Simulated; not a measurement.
# Sn₄AsSe and its competing phases

Method: DFT PBE, scalar-relativistic, plane waves, PAW. All cells share a 420 eV cutoff and Γ-centred k meshes spaced about 0.3 Å⁻¹ or finer (0.25 for metals, 2π included). No spin polarisation.

Formation energies are uncorrected and refer to the elements' standard structures at the same level. The references include grey tin.

These are static total energies at zero pressure. Weakly bound directions are ill-defined at this level, which has no dispersion term (SnSe Pnma). In Sn4AsSe Pm, Sn4As3 R-3m an odd number of electrons in the primitive cell allows no gap without spin; a larger cell or a magnetic state could open one. The reference forms of As and Se are held partly by dispersion forces, which this level lacks.

The competitors are the elements and 10 reference phases of this chemical system (from databases or known types, among them As2Se, As2Se3, As4Se3, AsSe, Sn3As, Sn3As4, Sn4As3, SnAs), relaxed at the same level; other known phases may be missing.

The candidate was reached from: a relaxed cell, shaken at random and relaxed again.

```cif
data_structure
_symmetry_space_group_name_H-M 'Pm'
_symmetry_Int_Tables_number 6
_cell_length_a 4.5248
_cell_length_b 4.1882
_cell_length_c 8.9040
_cell_angle_alpha 90.000
_cell_angle_beta 90.100
_cell_angle_gamma 90.000
_cell_volume 168.74
loop_
_atom_site_label
_atom_site_type_symbol
_atom_site_symmetry_multiplicity
_atom_site_Wyckoff_symbol
_atom_site_fract_x
_atom_site_fract_y
_atom_site_fract_z
_atom_site_occupancy
Sn1 Sn 1 b 0.54365 0.50000 0.34461 1
Sn2 Sn 1 a 0.07970 0.00000 0.66390 1
Sn3 Sn 1 b 0.47012 0.50000 0.98278 1
Sn4 Sn 1 a 0.96451 0.00000 0.00457 1
As1 As 1 b 0.47787 0.50000 0.65520 1
Se1 Se 1 a 0.96415 0.00000 0.34894 1
```

Question: Where does it stand against these competitors?

Answer: Not stable. Its formation energy is -0.102 eV/atom. The lowest competing mixture at this composition is this:

| phase | space group | source | share of atoms | ΔE_f (eV/atom) |
| --- | --- | --- | --- | --- |
| Sn | - | element | 0.2778 | 0.000 |
| Sn4As3 | R-3m (No. 166) | COD | 0.3889 | -0.074 |
| SnSe | Pnma (No. 62) | Materials Project | 0.3333 | -0.438 |

The mixture lies at -0.175 eV/atom, and the candidate lies 73 meV/atom above it. The candidate matches no cell in the subsets of the Crystallography Open Database and the Materials Project at hand. It is metastable at best. Phonons aren't part of this comparison.
